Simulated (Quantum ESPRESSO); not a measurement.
## Ti4O6NF (one run as intended and one with a planted mistake)

Simulated, not a measurement. The program is pw.x of Quantum ESPRESSO 7.5 (plane-wave density functional theory). The cell is made up: 12 atoms on a fluorite lattice, with randomly drawn elements, strain and displacements, not relaxed. PseudoDojo standard norm-conserving files (v0.5 for PBE, v0.4.1 for LDA and PBEsol) set the functional; there is no spin polarisation, spin-orbit coupling or dispersion term, and the masses in the input are unused placeholders.

Intended input:

```
&control calculation='scf', pseudo_dir='./dojo.nc.sr.pbe.v0_5.standard.upf', outdir='./o', disk_io='low', tprnfor=.true., tstress=.true. /
&system ibrav=0, nat=12, ntyp=4, nbnd=54, ecutwfc=84.00895049, nosym=.true., tot_charge=0,
 occupations='smearing', smearing='fd', degauss=0.0018374661
/
&electrons conv_thr=7.350e-09, electron_maxstep=60, /
ATOMIC_SPECIES
F 1.0 F.upf
N 1.0 N.upf
O 1.0 O.upf
Ti 1.0 Ti.upf
CELL_PARAMETERS angstrom
4.8229 0.0093 -0.0133
0.0093 4.8098 0.036
-0.0133 0.036 4.6917
ATOMIC_POSITIONS angstrom
Ti 0.0305 0.0282 -0.028
Ti 0.018 2.3516 2.2584
Ti 2.4126 0.0622 2.4005
Ti 2.4681 2.3587 0.0325
O 1.1959 1.1839 1.1514
N 1.2107 1.263 3.4965
F 1.2072 3.5485 1.2802
O 1.1905 3.6561 3.527
O 3.7202 1.1669 1.1311
O 3.6741 1.1692 3.5298
O 3.5852 3.697 1.2
O 3.6037 3.6677 3.5701
K_POINTS automatic
5 5 5 1 1 1
```

The log is shortened where brackets say so; the opening notice, blank lines, dates and the lines on written files are dropped, and the path of the files is cut. It prints rydbergs, bohrs and kilobars, and counts compression as positive stress. Where no state is partly filled, the Fermi energy that it prints is only some level between the filled and the empty states on the mesh, and need not lie in the true gap.

Log of the intended run:

```
     Program PWSCF v.7.5
     Parallel version (MPI & OpenMP), running on       4 processor cores
     Number of MPI processes:                 4
     Threads/MPI process:                     1
     [start-up lines left out]
     bravais-lattice index     =            0
     lattice parameter (alat)  =       9.1140  a.u.
     unit-cell volume          =     734.3991 (a.u.)^3
     number of atoms/cell      =           12
     number of atomic types    =            4
     number of electrons       =        96.00
     number of Kohn-Sham states=           54
     kinetic-energy cutoff     =      84.0090  Ry
     charge density cutoff     =     336.0358  Ry
     scf convergence threshold =      7.3E-09
     mixing beta               =       0.7000
     number of iterations used =            8  plain     mixing
     Exchange-correlation= PBE
                           (   1   4   3   4   0   0   0)
     [axes and pseudopotential details left out]
   Cartesian axes
     site n.     atom                  positions (alat units)
         1        Ti     tau(   1) = (   0.0063240   0.0058471  -0.0058056  )
         2        Ti     tau(   2) = (   0.0037322   0.4875877   0.4682633  )
         3        Ti     tau(   3) = (   0.5002356   0.0128967   0.4977268  )
         4        Ti     tau(   4) = (   0.5117431   0.4890598   0.0067386  )
         5        O      tau(   5) = (   0.2479614   0.2454733   0.2387347  )
         6        N      tau(   6) = (   0.2510301   0.2618742   0.7249746  )
         7        F      tau(   7) = (   0.2503044   0.7357565   0.2654405  )
         8        O      tau(   8) = (   0.2468418   0.7580666   0.7312986  )
         9        O      tau(   9) = (   0.7713573   0.2419485   0.2345256  )
        10        O      tau(  10) = (   0.7617988   0.2424254   0.7318792  )
        11        O      tau(  11) = (   0.7433660   0.7665469   0.2488115  )
        12        O      tau(  12) = (   0.7472018   0.7604718   0.7402351  )
     number of k points=    63  Fermi-Dirac smearing, width (Ry)=  0.0018
                       cart. coord. in units 2pi/alat
        k(    1) = (   0.1000912   0.0993136   0.1023187), wk =   0.0320000
        k(    2) = (   0.1006612   0.0977736   0.3079262), wk =   0.0320000
     [further k points left out]
     Dense  grid:    76427 G-vectors     FFT dimensions: (  54,  54,  54)
     Estimated max dynamical RAM per process >     246.30 MB
     Estimated total dynamical RAM >     929.21 MB
     Initial potential from superposition of free atoms
     starting charge      95.9936, renormalised to      96.0000
     Starting wfcs are   72 randomized atomic wfcs
     total cpu time spent up to now is        7.8 secs
     per-process dynamical memory:   197.3 Mb
     Self-consistent Calculation
     iteration #  1     ecut=    84.01 Ry     beta= 0.70
     Davidson diagonalization with overlap
     ethr =  1.00E-02,  avg # of iterations =  2.0
     total cpu time spent up to now is       20.6 secs
     total energy              =    -740.92971329 Ry
     estimated scf accuracy    <       6.22538814 Ry
     iteration #  2     ecut=    84.01 Ry     beta= 0.70
     Davidson diagonalization with overlap
     ethr =  6.48E-03,  avg # of iterations =  8.1
     total cpu time spent up to now is       46.0 secs
     total energy              =    -733.36765156 Ry
     estimated scf accuracy    <      80.58923415 Ry
     [iterations 3 to 20 left out]
     iteration # 21     ecut=    84.01 Ry     beta= 0.70
     Davidson diagonalization with overlap
     ethr =  2.39E-11,  avg # of iterations =  5.8
     total cpu time spent up to now is      349.2 secs
     total energy              =    -744.37991005 Ry
     estimated scf accuracy    <       0.00000001 Ry
     iteration # 22     ecut=    84.01 Ry     beta= 0.70
     Davidson diagonalization with overlap
     ethr =  1.25E-11,  avg # of iterations =  2.6
     total cpu time spent up to now is      361.7 secs
     End of self-consistent calculation
     [lines on levels left out]
     the Fermi energy is    13.4915 ev
!    total energy              =    -744.37991005 Ry
     estimated scf accuracy    <          4.1E-09 Ry
     smearing contrib. (-TS)   =      -0.00000000 Ry
     internal energy E=F+TS    =    -744.37991005 Ry
     The total energy is F=E-TS. E is the sum of the following terms:
     one-electron contribution =    -175.90948497 Ry
     hartree contribution      =     145.21249973 Ry
     xc contribution           =    -137.61752759 Ry
     ewald contribution        =    -576.06539722 Ry
     convergence has been achieved in  22 iterations
     Forces acting on atoms (cartesian axes, Ry/au):
     atom    1 type  4   force =    -0.01639198    0.02212767   -0.10284858
     atom    2 type  4   force =    -0.03662128   -0.06103904    0.11574825
     atom    3 type  4   force =     0.02140007    0.02660547    0.10304212
     atom    4 type  4   force =     0.03217826   -0.03492487   -0.10708988
     atom    5 type  3   force =     0.04279551   -0.00714482    0.00033332
     atom    6 type  2   force =     0.02581874    0.01763887    0.00231566
     atom    7 type  1   force =     0.01233761    0.01832665   -0.05047116
     atom    8 type  3   force =     0.00785997    0.00753611    0.03558513
     atom    9 type  3   force =    -0.05136140    0.06681087    0.02979526
     atom   10 type  3   force =    -0.03752900    0.04259409   -0.02575975
     atom   11 type  3   force =     0.00438809   -0.05275922    0.00571284
     atom   12 type  3   force =    -0.00487458   -0.04577177   -0.00636320
     Total force =     0.281894     Total SCF correction =     0.000208
     Computing stress (Cartesian axis) and pressure
          total   stress  (Ry/bohr**3)                   (kbar)     P=      146.67
   0.00063470   0.00007563  -0.00007330           93.37       11.13      -10.78
   0.00007563   0.00075743   0.00001356           11.13      111.42        1.99
  -0.00007330   0.00001356   0.00159905          -10.78        1.99      235.23
     init_run     :      7.36s CPU      7.66s WALL (       1 calls)
     electrons    :    352.58s CPU    353.93s WALL (       1 calls)
     forces       :      2.27s CPU      2.28s WALL (       1 calls)
     stress       :      7.86s CPU      7.88s WALL (       1 calls)
     [timing details left out]
     PWSCF        :   6m10.29s CPU   6m12.03s WALL
     JOB DONE.
```

A second run has one planted mistake: the plane-wave cutoff is too low. The input lines that differ, file-writing options aside:

```
- &system ibrav=0, nat=12, ntyp=4, nbnd=54, ecutwfc=84.00895049, nosym=.true., tot_charge=0,
+ &system ibrav=0, nat=12, ntyp=4, nbnd=54, ecutwfc=49.46458765, nosym=.true., tot_charge=0,
```

Its log:

```
     Program PWSCF v.7.5
     Parallel version (MPI & OpenMP), running on       4 processor cores
     Number of MPI processes:                 4
     Threads/MPI process:                     1
     [start-up lines left out]
     bravais-lattice index     =            0
     lattice parameter (alat)  =       9.1140  a.u.
     unit-cell volume          =     734.3991 (a.u.)^3
     number of atoms/cell      =           12
     number of atomic types    =            4
     number of electrons       =        96.00
     number of Kohn-Sham states=           54
     kinetic-energy cutoff     =      49.4646  Ry
     charge density cutoff     =     197.8584  Ry
     scf convergence threshold =      7.3E-09
     mixing beta               =       0.7000
     number of iterations used =            8  plain     mixing
     Exchange-correlation= PBE
                           (   1   4   3   4   0   0   0)
     [axes and pseudopotential details left out]
   Cartesian axes
     site n.     atom                  positions (alat units)
         1        Ti     tau(   1) = (   0.0063240   0.0058471  -0.0058056  )
         2        Ti     tau(   2) = (   0.0037322   0.4875877   0.4682633  )
         3        Ti     tau(   3) = (   0.5002356   0.0128967   0.4977268  )
         4        Ti     tau(   4) = (   0.5117431   0.4890598   0.0067386  )
         5        O      tau(   5) = (   0.2479614   0.2454733   0.2387347  )
         6        N      tau(   6) = (   0.2510301   0.2618742   0.7249746  )
         7        F      tau(   7) = (   0.2503044   0.7357565   0.2654405  )
         8        O      tau(   8) = (   0.2468418   0.7580666   0.7312986  )
         9        O      tau(   9) = (   0.7713573   0.2419485   0.2345256  )
        10        O      tau(  10) = (   0.7617988   0.2424254   0.7318792  )
        11        O      tau(  11) = (   0.7433660   0.7665469   0.2488115  )
        12        O      tau(  12) = (   0.7472018   0.7604718   0.7402351  )
     number of k points=    63  Fermi-Dirac smearing, width (Ry)=  0.0018
                       cart. coord. in units 2pi/alat
        k(    1) = (   0.1000912   0.0993136   0.1023187), wk =   0.0320000
        k(    2) = (   0.1006612   0.0977736   0.3079262), wk =   0.0320000
     [further k points left out]
     Dense  grid:    34551 G-vectors     FFT dimensions: (  45,  45,  40)
     Estimated max dynamical RAM per process >     114.19 MB
     Estimated total dynamical RAM >     431.45 MB
     Check: negative core charge=   -0.000174
     Initial potential from superposition of free atoms
     starting charge      95.9936, renormalised to      96.0000
     Starting wfcs are   72 randomized atomic wfcs
     total cpu time spent up to now is        5.6 secs
     per-process dynamical memory:    94.7 Mb
     Self-consistent Calculation
     iteration #  1     ecut=    49.46 Ry     beta= 0.70
     Davidson diagonalization with overlap
     ethr =  1.00E-02,  avg # of iterations =  2.0
     total cpu time spent up to now is       12.8 secs
     total energy              =    -740.62356457 Ry
     estimated scf accuracy    <       5.88707616 Ry
     iteration #  2     ecut=    49.46 Ry     beta= 0.70
     Davidson diagonalization with overlap
     ethr =  6.13E-03,  avg # of iterations =  7.3
     total cpu time spent up to now is       27.9 secs
     total energy              =    -733.77940224 Ry
     estimated scf accuracy    <      69.47592830 Ry
     [iterations 3 to 18 left out]
     iteration # 19     ecut=    49.46 Ry     beta= 0.70
     Davidson diagonalization with overlap
     ethr =  3.46E-11,  avg # of iterations =  7.5
     total cpu time spent up to now is      201.3 secs
     total energy              =    -743.82449193 Ry
     estimated scf accuracy    <       0.00000002 Ry
     iteration # 20     ecut=    49.46 Ry     beta= 0.70
     Davidson diagonalization with overlap
     ethr =  2.11E-11,  avg # of iterations =  3.4
     total cpu time spent up to now is      211.0 secs
     End of self-consistent calculation
     [lines on levels left out]
     the Fermi energy is    13.6154 ev
!    total energy              =    -743.82449193 Ry
     estimated scf accuracy    <          2.5E-09 Ry
     smearing contrib. (-TS)   =      -0.00000000 Ry
     internal energy E=F+TS    =    -743.82449193 Ry
     The total energy is F=E-TS. E is the sum of the following terms:
     one-electron contribution =    -174.60204138 Ry
     hartree contribution      =     144.23189483 Ry
     xc contribution           =    -137.38894816 Ry
     ewald contribution        =    -576.06539722 Ry
     convergence has been achieved in  20 iterations
     Forces acting on atoms (cartesian axes, Ry/au):
     atom    1 type  4   force =    -0.01129832    0.01245134   -0.10417131
     atom    2 type  4   force =    -0.04148566   -0.05798536    0.12841488
     atom    3 type  4   force =     0.02077493    0.02690602    0.09880937
     atom    4 type  4   force =     0.03165676   -0.03424358   -0.11313844
     atom    5 type  3   force =     0.04663108   -0.00741008   -0.00103866
     atom    6 type  2   force =     0.02577548    0.01945897    0.00586041
     atom    7 type  1   force =     0.01769315    0.02141153   -0.05139001
     atom    8 type  3   force =     0.00855520    0.00292101    0.03254845
     atom    9 type  3   force =    -0.05751633    0.06416021    0.03124416
     atom   10 type  3   force =    -0.04145436    0.05017223   -0.02835383
     atom   11 type  3   force =     0.00478070   -0.05236099    0.00408575
     atom   12 type  3   force =    -0.00411264   -0.04548130   -0.00287078
     Total force =     0.291168     Total SCF correction =     0.000113
     Computing stress (Cartesian axis) and pressure
          total   stress  (Ry/bohr**3)                   (kbar)     P=     -416.85
  -0.00318748   0.00008366  -0.00007983         -468.89       12.31      -11.74
   0.00008366  -0.00306546   0.00000667           12.31     -450.95        0.98
  -0.00007983   0.00000667  -0.00224818          -11.74        0.98     -330.72
     init_run     :      4.18s CPU      4.33s WALL (       1 calls)
     electrons    :    204.69s CPU    205.52s WALL (       1 calls)
     forces       :      1.19s CPU      1.20s WALL (       1 calls)
     stress       :      4.24s CPU      4.24s WALL (       1 calls)
     [timing details left out]
     PWSCF        :   3m35.60s CPU   3m36.64s WALL
     JOB DONE.
```

|  | intended run | run with the mistake |
| --- | --- | --- |
| free energy (eV) | -10127.805 | -10120.248 |
| smearing term -TS (eV) | 0.0000 | 0.0000 |
| pressure (GPa) | 14.67 | -41.69 |
| largest force component (eV/Å) | 2.976 | 3.302 |
| largest change of a force component (eV/Å) |  | 0.326 |
| iterations | 22 | 20 |

For scale, a rerun of the intended cell at 1437 eV and a 7 x 7 x 7 mesh moved values by no more than 0.002 eV in energy, 0.07 GPa in stress and 0.006 eV/Å in force.